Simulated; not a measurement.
B₄C in space group R-3m (No. 166; B on 18h, B on 18h, C on 6c, C on 3b) at seven volumes, the unnamed program at the r²SCAN level (PAW), shape and atoms relaxed at each. One row is withheld.

| V (Å³/atom) | P (GPa) |
|---|---|
| 6.708 | ? |
| 6.929 | 16.18 |
| 7.150 | 7.54 |
| 7.371 | 0.00 |
| 7.592 | -6.55 |
| 7.813 | -12.26 |
| 8.034 | -17.21 |

Fit the shown pressures and predict the withheld one.

Third-order Birch–Murnaghan: P = (3/2)B₀(x^(7/2) − x^(5/2))[1 + (3/4)(B′ − 4)(x − 1)] with x = (V₀/V)^(2/3). Least squares on the six rows gives V₀ = 7.371 Å³/atom, B₀ = 233.9 GPa, B′ = 3.64. At V = 6.708, x = 1.0649 and P = 26.16 GPa. The run itself gave 26.11 GPa.

The workflow started from a Materials Project entry (that database holds measured and hypothetical structures alike); the Crystallography Open Database copy checked does not list it. It is an idealised ordered model, B₁₂ icosahedra linked by C–C–C chains; real boron carbide has mostly C–B–C chains, with carbon also in the icosahedra, so the fitted constants belong to this model. The cell was relaxed with r²SCAN under the symmetry of its start; whether a distortion lowers the energy is not shown.

Potentials: the earlier of the program's two PAW sets. The files were generated under PBE; for other functionals the program regenerates the frozen cores, and for LDA and PBEsol the local potential too.
